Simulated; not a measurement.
Unnamed-code input:

Unnamed-code input:
```yaml
crystal:
  lattice:
    - [3.0490288602, 0.0, 0.0]
    - [0.0, 3.9243388008, 0.0]
    - [0.0, 0.0, 5.7501130238]
  atoms:
    - { symbol: Ti, position: [0.5, 0.0, 0.8580918571] }
    - { symbol: Ti, position: [0.0, 0.5, 0.1419081429] }
    - { symbol: N, position: [0.5, 0.5, 0.9192296616] }
    - { symbol: N, position: [0.0, 0.0, 0.0807703384] }
    - { symbol: F, position: [0.0, 0.0, 0.6271695974] }
    - { symbol: F, position: [0.5, 0.5, 0.3728304026] }
kpoints:
  mp_grid: { grid: [9, 7, 5] }
hamiltonian:
  xc: r2scan
  dispersion: d4
  pseudopotentials: { kind: paw }
scf:
  occupations: { method: gaussian, width: 0.01 }
relax:
  f_tol: 0.002
  max_steps: 60
  cell: { stress_tol: 0.03 }
output: { eigenvalues: true }
```

Output (shortened):

```
Relaxation: its limit of steps is 60 (relax.max_steps)
Pseudopotentials: kind: paw
Pseudopotential: Ti, paw, valence charge 12
Pseudopotential: N, paw, valence charge 5
Pseudopotential: F, paw, valence charge 7
Functional definition: r2SCAN
Crystal: 6 atoms, lattice volume = 68.803 Å³
Basis set: ecut = 500 eV, 1745 PW (Γ), exchange–correlation on 96×120×180 points (64 copies of the dense FFT grid, shifted against one another)
Bands: 30, of which v1, the nominal top of the filled ones, is band 24 counted from 1 (23 counted from 0)
Symmetry: 8 space group operations
Space group: Pmmn (ITA 59), of the structure as read, at distance tolerance 4.1e-5 Å
k-points: 60 of 315
PAW frozen core: Ti, regenerated for the run's functional
PAW frozen core: N, regenerated for the run's functional
PAW frozen core: F, regenerated for the run's functional
Initial wavefunctions: pseudopotential atomic-orbital guess
Eigensolver: davidson
Functional: x = r2scan, c = r2scan; τ floored in thin density (d = 2e-4 eV/Å³)
SCF iter   1: F=—  HF=-7407.339476 eV  |F-HF|=—  |Δ(HF+E_count)|=         —  Δρ=2.76e-2  dr2=6.28e-1  dr2_τ=4.29e-1  ethr=1.77e-3  ⟨swp⟩=6.0  Hψ=7725  notcnv=0
all-band conjugate gradients solve this SCF's bands
preconditioner: auto → none
SCF iter   2: F=—  HF=-7407.567461 eV  |F-HF|=—  |Δ(HF+E_count)|=   2.28e-1  Δρ=3.86e-2  dr2=1.11e0  dr2_τ=1.23e-1  ethr=1.31e-3  ⟨swp⟩=3.0  Hψ=4090  notcnv=0  defer=87
SCF iter   3: F=—  HF=-7407.377871 eV  |F-HF|=—  |Δ(HF+E_count)|=   1.90e-1  Δρ=8.34e-3  dr2=2.90e-2  dr2_τ=2.05e-3  ethr=1.31e-3  ⟨swp⟩=2.4  Hψ=2824  notcnv=0  defer=87
SCF iter   4: F=—  HF=-7407.375822 eV  |F-HF|=—  |Δ(HF+E_count)|=   2.05e-3  Δρ=2.98e-3  dr2=3.89e-3  dr2_τ=4.46e-4  ethr=6.05e-5  ⟨swp⟩=2.3  Hψ=2861  notcnv=0  defer=86
SCF iter   5: F=—  HF=-7407.375932 eV  |F-HF|=—  |Δ(HF+E_count)|=   1.10e-4  Δρ=1.19e-3  dr2=1.13e-3  dr2_τ=7.42e-5  ethr=8.10e-6  ⟨swp⟩=2.1  Hψ=2771  notcnv=0  defer=87
SCF iter   6: F=—  HF=-7407.375733 eV  |F-HF|=—  |Δ(HF+E_count)|=   1.99e-4  Δρ=3.55e-4  dr2=9.32e-5  dr2_τ=4.60e-6  ethr=2.36e-6  ⟨swp⟩=2.3  Hψ=2990  notcnv=0  defer=88
SCF iter   7: F=—  HF=-7407.375724 eV  |F-HF|=—  |Δ(HF+E_count)|=   8.78e-6  Δρ=3.75e-5  dr2=4.97e-7  dr2_τ=4.74e-8  ethr=1.94e-7  ⟨swp⟩=2.0  Hψ=2449  notcnv=0  defer=88
SCF iter   8: F=—  HF=-7407.375724 eV  |F-HF|=—  |Δ(HF+E_count)|=   7.06e-8  Δρ=1.80e-5  dr2=2.70e-7  dr2_τ=1.39e-8  ethr=2.08e-10  ⟨swp⟩=10.4  Hψ=8623  notcnv=0
SCF iter   9: F=-7407.375724 eV  HF=-7407.375724 eV  |F-HF|=6.59e-8  |Δ(HF+E_count)|=   2.40e-8  Δρ=9.45e-6  dr2=8.10e-8  dr2_τ=1.06e-9  ethr=2.08e-10  ⟨swp⟩=3.0  Hψ=5807  notcnv=0
SCF 1 converged in 9 iterations: F = -7407.375724 eV  dr2 = 8.10e-8
relax step   1: F+E_penalty+E_count = -7407.37572396 eV  Δ(F+E_penalty+E_count) = +0.000e0 eV  max|allowed force component| = 5.863e-4 eV/Å  Δτ_max = 0.0000 Å  P = -0.005 GPa  Ω = 68.803 Å³  (9 SCF iters, dr2 threshold 1.00e-7 eV, accepted)
Crystal: 6 atoms, lattice volume = 68.803 Å³
Initial density: handed on by an earlier stage of this run
Initial wavefunctions: pseudopotential atomic-orbital guess (no wavefunctions were taken with the density)
iter 1 solved again at ethr=4.20e-8 eV; its pass at ethr=3.10e-3 eV (dr2=2.02e-5 eV) is discarded
SCF iter   1: F=—  HF=-7407.375725 eV  |F-HF|=—  |Δ(HF+E_count)|=         —  Δρ=9.72e-6  dr2=8.54e-8  dr2_τ=1.27e-9  ethr=4.20e-8  ⟨swp⟩=3.2  Hψ=12572  notcnv=0
preconditioner: auto → none
SCF iter   2: F=—  HF=-7407.375724 eV  |F-HF|=—  |Δ(HF+E_count)|=   8.91e-7  Δρ=1.50e-5  dr2=1.66e-7  dr2_τ=1.90e-8  ethr=1.78e-10  ⟨swp⟩=3.4  Hψ=3981  notcnv=0
SCF iter   3: F=—  HF=-7407.375724 eV  |F-HF|=—  |Δ(HF+E_count)|=   3.05e-8  Δρ=1.80e-6  dr2=1.04e-9  dr2_τ=1.72e-10  ethr=1.78e-10  ⟨swp⟩=2.0  Hψ=2640  notcnv=0
SCF iter   4: F=—  HF=-7407.375724 eV  |F-HF|=—  |Δ(HF+E_count)|=  6.12e-10  Δρ=1.37e-6  dr2=1.16e-9  dr2_τ=8.73e-11  ethr=2.18e-12  ⟨swp⟩=2.0  Hψ=3114  notcnv=0
SCF iter   5: F=-7407.375724 eV  HF=-7407.375724 eV  |F-HF|=1.64e-11  |Δ(HF+E_count)|=  2.79e-10  Δρ=1.69e-7  dr2=1.72e-11  dr2_τ=2.90e-12  ethr=1.00e-12  ⟨swp⟩=5.0  Hψ=9620  notcnv=0
SCF 2 converged in 5 iterations: F = -7407.375724 eV  dr2 = 1.72e-11
relax step   2: F+E_penalty+E_count = -7407.37572401 eV  Δ(F+E_penalty+E_count) = -5.279e-8 eV  max|allowed force component| = 4.940e-4 eV/Å  Δτ_max = 0.0000 Å  P = -0.006 GPa  Ω = 68.803 Å³  stress off target by 1.63e-2 GPa  SCF on the basis re-selected at this cell (its energy is not comparable with the rows above)  (5 SCF iters)
basis re-selected at this cell: Δ(F+E_penalty+E_count) = -5.279e-8 eV, ΔP =  0.000 GPa vs the last step
the relaxation is at rest under the 8 symmetry operations that the run kept from its start: a minimum is not shown …
SCF converged after 5 iterations
Stability not checked (too_few_readings)
Free energy (F): -7407.375724 eV
Harris-Foulkes:  -7407.375724 eV  (|F-HF|=1.64e-11)
Internal energy: -7407.375724 eV  (E = F + TS)
E sigma→0 (E₀):  -7407.375724 eV
Fermi energy:    9.096382 eV
--- Per-component energies (eV) ---
  E_band       = -513.645577
  E_kinetic    = 1225.924152
  E_local      = -3789.998318  (includes V_loc(G=0)·N_el)
  E_nonlocal   = 241.523280
  E_hartree    = 1483.068845
  E_xc         = -467.193120
  E_vxc        = -672.333937  (∫ρ·V_xc dr)
  E_paw        = -2772.386794  (= ΣΔE_a)
  E_vpaw       = -530.353359  (= ΣTr[D̂ρ^β])
  E_aug_tail   = 0.002312  (compensation charges beyond the density's cutoff)
  E_vtau       = 45.452665  (kinetic-family band-sum trace: ∫τ·v_τ [+ j·A + Jᵃ·Aᵃ] dr)
  E_ewald      = -3327.252442
  E_disp       = -0.434814  (pairwise vdW)
  E_core_change = -0.628827  (= ΣΔE_core)
  E_smearing   =  0.000000  (= −TS)
  E_closure    = 0.000000  (closes the sum)
  Σ components = -7407.375724   (vs F -7407.375724, Δ=0.00e0)
  [band-id]    e_kinetic+e_local+e_nonlocal+2·e_hartree+e_vxc+e_vpaw+e_augmentation_tail+e_vtau = -513.645514   (vs E_band -513.645577, Δ=6.29e-5)
--- Forces (eV/Å), atoms counted from 1 ---
  atom   1  Ti     0.00000000     0.00000000    -0.00049395
  atom   2  Ti     0.00000000     0.00000000     0.00049395
  atom   3  N      0.00000000     0.00000000     0.00014314
  atom   4  N      0.00000000     0.00000000    -0.00014314
  atom   5  F      0.00000000     0.00000000    -0.00043772
  atom   6  F      0.00000000     0.00000000     0.00043772
  max |Σ_I F_I| component: 0.00e0 eV/Å
--- Stress (GPa, compression-positive) ---
        0.005657       0.000000       0.000000
        0.000000      -0.016330       0.000000
        0.000000       0.000000      -0.006483
  P = ⅓ Tr σ = -0.0057 GPa (-0.057 kbar)
  The stress holds the Pulay correction. Without it, at fixed plane waves, as pw.x and ABINIT print it: P = -0.1218 GPa
  The stress includes an estimate of the error left by incomplete SCF convergence (largest component  0.0000 GPa …
--- Band table (eV; the first three rows and the last of 60) ---
  k-point 0: bands = ["-51.4125", "-51.3367", "-26.7694", "-26.6383", "-26.5843", "-26.5083", "-26.3782", "-26.3776", "-16.4974", "-16.1957", "-7.0545", "-5.7162", "2.1676", "2.2691", "2.5166", "2.8945", "3.1450", "3.7743", "4.0047", "5.3770", "5.9499", "6.0869", "7.2186", "8.6284", "9.5614", "10.3499", "10.6011", "10.8609", "11.0325", "11.7532"]
  k-point 1: bands = ["-51.4125", "-51.3367", "-26.7682", "-26.6382", "-26.5857", "-26.5083", "-26.3782", "-26.3776", "-16.4882", "-16.2038", "-7.0634", "-5.7233", "2.1258", "2.5332", "2.5342", "2.8611", "3.1371", "3.7539", "4.0348", "5.4093", "5.7835", "5.8742", "7.2150", "8.6295", "9.5627", "10.3248", "10.6120", "10.8882", "11.0307", "11.7213"]
  k-point 2: bands = ["-51.4125", "-51.3367", "-26.7662", "-26.6381", "-26.5880", "-26.5082", "-26.3783", "-26.3777", "-16.4719", "-16.2181", "-7.0775", "-5.7348", "2.1789", "2.5691", "2.7988", "2.9019", "3.1244", "3.7289", "4.0754", "5.4588", "5.4614", "5.5369", "7.2085", "8.6313", "9.5649", "10.2981", "10.6390", "10.9375", "11.0277", "11.6645"]
  k-point 59: bands = ["-51.3473", "-51.3444", "-26.8772", "-26.8740", "-26.5859", "-26.5821", "-26.4421", "-26.4415", "-16.2401", "-16.2290", "-5.4963", "-5.4259", "2.1880", "2.2052", "2.5497", "2.5622", "3.1392", "3.1691", "4.0381", "4.1166", "5.2055", "5.4578", "5.9324", "6.1818", "10.6674", "10.7396", "10.9812", "11.0301", "11.7178", "11.7256"]
  band table: 30 of 30 bands, residual norms ≤ 1.0e-3 eV
--- Relaxed structure (1 steps of the walk, 1 accepted, 1 SCFs on fresh bases) ---
  F+E_penalty+E_count = -7407.37572401 eV   max|allowed force component| = 4.940e-4 eV/Å   (the final SCF, on the basis selected at the relaxed cell)
to start a new deck from the relaxed geometry:
  cell:  # Å, volume = 68.8025 Å³
    - [3.0490288602, 0.0, 0.0]
    - [0.0, 3.9243388008, 0.0]
    - [0.0, 0.0, 5.7501130238]
  atoms:
    - { symbol: Ti, position: [0.49999999999999994, 0.0, 0.8580918570999999] }
    - { symbol: Ti, position: [0.0, 0.5, 0.1419081429] }
    - { symbol: N, position: [0.49999999999999994, 0.5, 0.9192296615999999] }
    - { symbol: N, position: [0.0, 0.0, 0.0807703384] }
    - { symbol: F, position: [0.0, 0.0, 0.6271695974] }
    - { symbol: F, position: [0.49999999999999994, 0.5, 0.3728304026] }
```

Cost: roughly 30 core-seconds on shared cores.

The workflow started from a Materials Project entry (that database holds measured and hypothetical structures alike); the Crystallography Open Database copy checked does not list it. Its standing as an ambient phase is unchecked. The cell was relaxed with r²SCAN+D4 under the symmetry of its start; whether a distortion lowers the energy is not shown. The run is not spin-polarised.

Potentials: the later of the program's two PAW sets.

The unnamed code is a plane-wave DFT program.
